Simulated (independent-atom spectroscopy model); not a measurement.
Simulated without chemical shifts from Dirac-Slater cross sections, dipole angular factors and TPP-2M paths; analyser transmission is flat. The TPP-2M gap parameter is set to 0, which shortens the paths if the solid is an insulator. Listed are full shells bound by more than 14 eV, with kinetic energy above 150 eV and area above 1 % of the strongest (a doublet is listed only if both partners pass the cuts on binding and kinetic energy, and then whole if its stronger partner passes 1 %); Auger lines and the 2s levels of N, O and F are left out, and shallow levels are bands in real solids. Conditions: photon energy 1486.7 eV, 45° between source and analyser; density 4.038 g/cm³.

Q: Every element of the compound shows at least one peak. Which elements are present, and in what ratio?

```csv
binding energy (eV),relative intensity
16.8,2.8
19.3,1.4
34.3,1.4
48.9,5.2
50.6,3.6
99.2,2.3
99.8,1.2
102.5,23.8
105.3,16.5
123.0,6.5
149.7,3.5
162.5,18.1
163.6,9.3
186.0,1.7
196.0,16.1
205.8,7.8
230.9,20.1
274.7,6.0
619.3,28.9
630.8,19.8
836.0,100.0
853.0,68.1
875.0,11.8
931.0,5.3
1072.0,2.8
1128.0,28.7
1209.0,11.2
```

In this model the signal per atom, relative to the largest, is 1.00 for the peak at 836.0, 0.868 for the peak at 619.3, 0.0524 for the peak at 149.7, 0.0752 for the peak at 230.9.

A: La₃Si₂S₈I. Assignments: 16.8 La 5p3/2, 19.3 La 5p1/2, 34.3 La 5s, 48.9 I 4d5/2, 50.6 I 4d3/2, 99.2 Si 2p3/2, 99.8 Si 2p1/2, 102.5 La 4d5/2, 105.3 La 4d3/2, 123.0 I 4p, 149.7 Si 2s, 162.5 S 2p3/2, 163.6 S 2p1/2, 186.0 I 4s, 196.0 La 4p3/2, 205.8 La 4p1/2, 230.9 S 2s, 274.7 La 4s, 619.3 I 3d5/2, 630.8 I 3d3/2, 836.0 La 3d5/2, 853.0 La 3d3/2, 875.0 I 3p3/2, 931.0 I 3p1/2, 1072.0 I 3s, 1128.0 La 3p3/2, 1209.0 La 3p1/2. Intensity over signal per atom gives La 100.0/1.00 ≈ 100, I 28.9/0.868 ≈ 33, Si 3.5/0.0524 ≈ 67, S 20.1/0.0752 ≈ 270, in the ratio 3 : 1 : 2 : 8.
